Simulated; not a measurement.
BaPtSb-type ThOsSi

Method: LDA, scalar-relativistic; no spin polarisation; PAW, 420 eV, 8×8×8 k-mesh, Gaussian smearing of 0.05 eV; PAW files: the program's generated set soft_2.

```cif
data_structure
_symmetry_space_group_name_H-M 'P-6m2'
_symmetry_Int_Tables_number 187
_cell_length_a 4.1375
_cell_length_b 4.1375
_cell_length_c 4.0536
_cell_angle_alpha 90.000
_cell_angle_beta 90.000
_cell_angle_gamma 120.000
_cell_volume 60.10
loop_
_atom_site_label
_atom_site_type_symbol
_atom_site_symmetry_multiplicity
_atom_site_Wyckoff_symbol
_atom_site_fract_x
_atom_site_fract_y
_atom_site_fract_z
_atom_site_occupancy
Th1 Th 1 a 0.00000 0.00000 0.00000 1
Os1 Os 1 f 0.66667 0.33333 0.50000 1
Si1 Si 1 d 0.33333 0.66667 0.50000 1
```

This is a trial structure made by placing the elements on a prototype's sites, so it needn't be the stable form.

The cell above was scaled in volume, and shape and atoms were relaxed at each volume within its symmetry. Energies are counted from the cell above.

The cell is relaxed to zero pressure at this level.

| V (Å³/atom) | ΔE (meV/atom) | P (GPa) |
| --- | --- | --- |
| 19.23 | 15.2 | 6.0 |
| 19.63 | ? | ? |
| 20.03 | 0.0 | 0.0 |
| 20.43 | 3.6 | -2.9 |
| 20.83 | 14.2 | -5.6 |

(1) Fill in the withheld row.

(2) Can a bulk modulus be trusted from these points?

Answers:

(1) ΔE (meV/atom): 4.0, P (GPa): 3.2.

(2) No. The energies are smooth (scatter 0.06 meV/atom), but the fit's B0′ of -0.4 is out of the usual range: the curve is too flat or too lopsided over this range, or mesh noise enters, and a third-order form can't fix it.

These numbers lack spin–orbit coupling. The run is a metal.

Wall time of the runs with 3 atoms in the input, where recorded: LDA single point, 6.4 s; LDA fixed-volume relaxation (4 runs), 10 to 25 s each. They ran on 4 threads (processor not recorded). Each time covers all that its run computed. The program was a development build.
